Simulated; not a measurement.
# Rb2TiSi3O9: a ladder of calculations

Cell of run 1: a refined structure from the COD.

```cif
data_Rb2TiSi3O9
_symmetry_space_group_name_H-M 'P6_3/m'
_symmetry_Int_Tables_number 176
_cell_length_a 6.8960
_cell_length_b 6.8960
_cell_length_c 9.9430
_cell_angle_alpha 90.000
_cell_angle_beta 90.000
_cell_angle_gamma 120.000
loop_
_atom_site_label
_atom_site_type_symbol
_atom_site_symmetry_multiplicity
_atom_site_Wyckoff_symbol
_atom_site_fract_x
_atom_site_fract_y
_atom_site_fract_z
Rb Rb 4 f 0.3333 0.6667 0.0607
Ti Ti 2 b 0.0000 0.0000 0.0000
Si Si 6 h 0.3791 0.2399 0.2500
O13 O 6 h 0.4956 0.0898 0.2500
O19 O 12 i 0.2504 0.2111 0.1150
```

One atom of each set is listed.

Relaxed positions (PBE, cell held):

Rb (0.3333, 0.6667, 0.0583)
Ti (0.0000, 0.0000, 0.0000)
Si (0.3779, 0.2444, 0.2500)
O13 (0.4915, 0.0820, 0.2500)
O19 (0.2455, 0.2180, 0.1120)

All runs are DFT with the program (plane waves and PAW, scalar-relativistic unless spin–orbit coupling is named, Γ-centred meshes, Fermi–Dirac smearing where given) in this cell.

Run 1: PBE, atoms as given; 420 eV, 4×4×3 k-points, smearing 0.02 eV.
Run 2: PBE, atoms relaxed; 420 eV, 4×4×3 k-points, smearing 0.02 eV.
Run 3: r2SCAN, at the relaxed atoms; 500 eV, 4×4×3 k-points, smearing 0.02 eV.

```json
{"run": "1", "Rb V_zz (η)": "6.12 (0.00)", "Ti V_zz (η)": "-1.28 (0.00)", "Si V_zz (η)": "4.50 (0.64)", "O13 V_zz (η)": "7.47 (0.29)", "O19 V_zz (η)": "4.95 (0.12)"}
{"run": "2", "Rb V_zz (η)": "?", "Ti V_zz (η)": "?", "Si V_zz (η)": "?", "O13 V_zz (η)": "?", "O19 V_zz (η)": "?"}
{"run": "3", "Rb V_zz (η)": "7.22 (0.00)", "Ti V_zz (η)": "-0.65 (0.00)", "Si V_zz (η)": "3.44 (0.90)", "O13 V_zz (η)": "7.86 (0.41)", "O19 V_zz (η)": "5.63 (0.12)"}
```

V_zz in 10²¹ V/m².

Q: Estimate the row of run 2.

A: Rb: 6.90 (0.00); Ti: -0.78 (0.00); Si: 3.43 (0.89); O13: 7.93 (0.40); O19: 5.62 (0.11). It lies nearest to run 3, from whose tensors on these sites it differs by 0.31 at most (largest principal value of the difference, on Rb). Taken one at a time, the positions of the atoms (as given or relaxed) move the tensors on these sites by up to 1.28 (largest principal value of the change, on Si), the functional (r2SCAN with its higher cutoff) by 0.31 (Rb).

Without spin–orbit coupling (the program notes it for Rb) the gradients can shift by some per cent, and by up to a factor of two, as the program warns. In runs 1, 3 the atoms aren't at the calculated equilibrium (largest force 2.1, 0.37 eV/Å). The cell isn't the equilibrium one in run 1 (calculated pressure 9 GPa), and the entry's cell may itself be off.

Time and hardware: 3 timed runs behind this (inputs of 30 atoms) took 48 s to 2.8 min of wall time each, on one thread of Arm Neoverse V1. Launch command: `dft run input.yaml --threads 1 --pin off --max-ram 3072MiB --backend cpu --events-out ev --progress --plain --runs-dir out`. The hosts were shared, and the program was a development build.
